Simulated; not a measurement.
Cu3N (ReO3 type, space group Pm-3m): frozen-phonon scan

Cu3N (ReO3 type, space group Pm-3m)

```xyz
8
Lattice="7.6537 0.0000 0.0000 3.8269 3.8269 0.0000 0.0000 0.0000 3.8269" Properties=species:S:1:pos:R:3 pbc="T T T"
N      0.0000     0.0000     0.0000
N      3.8269     0.0000     0.0000
Cu     1.9134     0.0000     0.0000
Cu     5.7403     0.0000     0.0000
Cu     0.0000     0.0000     1.9134
Cu     3.8269     0.0000     1.9134
Cu     7.6537     1.9134     0.0000
Cu     3.8269     1.9134     0.0000
```

The atoms are displaced by Q × the pattern below (from a DFPT mode at M = (0.5, 0.5, 0.0), largest move 1; Q in Å), at fixed cell. It is one choice among 2 degenerate patterns. (q is in reciprocal vectors of the primitive cell; the cell shown is doubled to hold the pattern.)

| atom | x | y | z |
|---|---|---|---|
| N1 | 0.000 | -0.032 | 0.000 |
| N2 | 0.000 | 0.032 | 0.000 |
| Cu5 | 0.000 | 1.000 | 0.000 |
| Cu6 | 0.000 | -1.000 | 0.000 |

Atoms not listed stay in place.

The numbers are results of PBE (plane waves to 420 eV, PAW, scalar-relativistic), not measurements. k mesh 9×9×9 (Γ-centred), Fermi-Dirac smearing 0.05 eV. Energies are smeared free energies. Cu3N is run without spin polarisation. Cu3N was relaxed with its symmetry unable to fall. ΔE is measured from the undisplaced structure.

| Q (Å) | ΔE (meV/cell) | −dE/dQ from forces (eV/Å) |
|---|---|---|
| -0.100 | 18.1 | 0.366 |
| -0.083 | 12.5 | 0.303 |
| -0.067 | 8.0 | 0.241 |
| -0.050 | 4.5 | 0.179 |
| -0.033 | 2.0 | 0.119 |
| -0.017 | 0.5 | 0.059 |
| 0.000 | 0.0 | 0.000 |
| 0.017 | 0.5 | -0.059 |
| 0.033 | 2.0 | -0.119 |
| 0.050 | 4.5 | -0.179 |
| 0.067 | 8.0 | -0.241 |
| 0.083 | 12.5 | -0.303 |
| 0.100 | 18.1 | -0.366 |

Derived quantities:

```
Item                                                                                                                 Result
-----------------------------------------------------------  --------------------------------------------------------------
Energy at Q = 0.100 Å                                                                                         18.1 meV/cell
Space group of the distorted cell                                                         Cmmm (No. 65), lowered from Pm-3m
Symmetry of the curve                                                                         even: the same for both signs
Shape of the curve                                           a single well with its minimum at or next to zero displacement
Harmonic wavenumber from the curvature (finite differences)                                                         87 cm⁻¹
```

(For displaced atoms, the force is minus the slope of the energy, and its curvature is a force constant, which sets phonon frequencies.)
